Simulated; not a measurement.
Data:

SiRu:
```
CELL_PARAMETERS angstrom
      4.73648     0.00000     0.00000
      0.00000     4.73648     0.00000
      0.00000     0.00000     4.73648
ATOMIC_POSITIONS crystal
  Si 0.16254 0.33746 0.66254
  Si 0.33746 0.66254 0.16254
  Si 0.66254 0.16254 0.33746
  Si 0.83746 0.83746 0.83746
  Ru 0.87098 0.62902 0.37098
  Ru 0.62902 0.37098 0.87098
  Ru 0.37098 0.87098 0.62902
  Ru 0.12902 0.12902 0.12902
```

This is the PBE-relaxed structure. Cartesian axes are those of the cell as given.

Problem. All from plane-wave PAW PBE, unless another level is named. Predict the smallest direct gap on the standard path.

Solution. 0.34 eV.

Problem. Predict the formation energy from the elements (no fitted shifts).

Solution. -0.64 eV/atom.

Problem. And the band gap?

Solution. 0.22 eV (indirect).

Problem. Give the conduction-band minimum.

Solution. off the standard path, at k = (0.000, 0.229, 0.297).

Problem. Next, the valence-band maximum?

Solution. on the Γ–X line, 45 % of the way from Γ.

Space group P2_13. The cell was relaxed with PBE under the symmetry of its start. No spin polarisation was allowed. The references are the lowest solids computed at this level, not always the standard phases. Scalar-relativistic: spin–orbit coupling is off unless named, which matters more the heavier the elements.

Potentials: the later of the program's two PAW sets.
